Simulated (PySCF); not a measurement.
A molecule has these computed properties:

| Item | Result |
|---|---|
| orbital gap (PBE/def2-TZVPD, PySCF; gas phase, geometry B3LYP-D3(BJ)/def2-TZVP) | 5.64 eV |
| orbital gap (M06-2X/def2-TZVPD, PySCF; gas phase, geometry B3LYP-D3(BJ)/def2-TZVP) | 9.75 eV |
| mean static polarisability (PBE/def2-TZVPD, PySCF; gas phase, geometry B3LYP-D3(BJ)/def2-TZVP) | 46.8 bohr³ |
| highest occupied level (M06-2X/def2-TZVPD, PySCF; gas phase, geometry B3LYP-D3(BJ)/def2-TZVP) | -16.63 eV |
| mean static polarisability (M06-2X/def2-TZVPD, PySCF; gas phase, geometry B3LYP-D3(BJ)/def2-TZVP) | 44.3 bohr³ |
| highest occupied level (PBE/def2-TZVPD, PySCF; gas phase, geometry B3LYP-D3(BJ)/def2-TZVP) | -14.02 eV |

Q: To which candidate do these values belong?
A) AlF2+ (SMILES [F][Al+][F])
B) CH3AlCl+ (SMILES [CH3][Al+][Cl])
C) Cl3Zr (SMILES [Cl][Zr]([Cl])[Cl], multiplicity 2)
D) Cl2Sr (SMILES [Cl][Sr][Cl])

A: B, CH3AlCl+ (SMILES [CH3][Al+][Cl]). The others differ: AlF2+ (SMILES [F][Al+][F]) has mean static polarisability 16.5 bohr³ (PBE/def2-TZVPD, PySCF) and highest occupied level -17.38 eV (PBE/def2-TZVPD, PySCF); Cl2Sr (SMILES [Cl][Sr][Cl]) has highest occupied level -6.60 eV (PBE/def2-TZVPD, PySCF) and orbital gap 3.77 eV (PBE/def2-TZVPD, PySCF); Cl3Zr (SMILES [Cl][Zr]([Cl])[Cl], multiplicity 2) has mean static polarisability 93.8 bohr³ (PBE/def2-TZVPD, PySCF; gas phase, geometry r2SCAN-D4/def2-SVP) and mean static polarisability 84.8 bohr³ (M06-2X/def2-TZVPD, PySCF; gas phase, geometry r2SCAN-D4/def2-SVP).
